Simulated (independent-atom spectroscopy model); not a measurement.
k-ratios are calculated against notional pure-element standards by Monte Carlo with 8000 tracks; absorption is included, secondary fluorescence is not, and H to Be give no line.

Question: At 25 keV and take-off angle 40° a compound of density 9.346 g/cm³ gives the k-ratios Cm Mα 0.751, Si Kα 0.0896. It holds only these elements. What is its simplest formula?

Answer: The composition follows by iterating the matrix correction: CmSi₂, with mass fractions Cm 81.5 %, Si 18.5 %. The matrix corrections, mass fraction over k-ratio, are Cm 1.08, Si 2.07; the escaping fractions of the generated X-rays are Cm 0.70, Si 0.30.

Run: 3.0 s of CPU time on 1 thread of Intel(R) Xeon(R) Processor @ 2.60GHz (shared host), peak memory 0.87 GiB. The time includes the standards where they had not yet been cached.
